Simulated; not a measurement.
BN:
```
CELL_PARAMETERS angstrom
      2.48324     0.00000     0.00000
     -1.24162     2.15055     0.00000
      0.00000     0.00000     4.00409
ATOMIC_POSITIONS crystal
  B  0.00000 0.00000 0.00000
  B  0.00000 0.00000 0.50000
  N  0.33333 0.66667 0.25000
  N  0.66667 0.33333 0.75000
```

Cartesian axes are those of the cell as given.

Problem. Give the high-frequency dielectric tensor and the Born effective charge tensors of the independent atoms from DFPT, PBEsol (plane waves, PAW).

Solution. 
ε∞:
```
8.04  0.00  0.00
0.00  8.04  0.00
0.00  0.00  9.24
```
Z* of atom 1 (B), rows: field, columns: displacement, in e:
```
3.34  0.00  0.00
0.00  3.34  0.00
0.00  0.00  3.98
```
Z* of atom 3 (N), rows: field, columns: displacement, in e:
```
-3.34   0.00   0.00
 0.00  -3.34   0.00
 0.00   0.00  -3.98
```

Space group P6_3/mmc (NiAs type). The cell is a constructed one: a structure type filled with these elements. Its sites differ from those of the usual phase in this space group: another stacking or structure type. The PBEsol relaxation kept the symmetry of its start. At this level the phase is dynamically unstable (imaginary phonons). Its formation energy is positive at this level.

Potentials: the later of the program's two PAW sets.
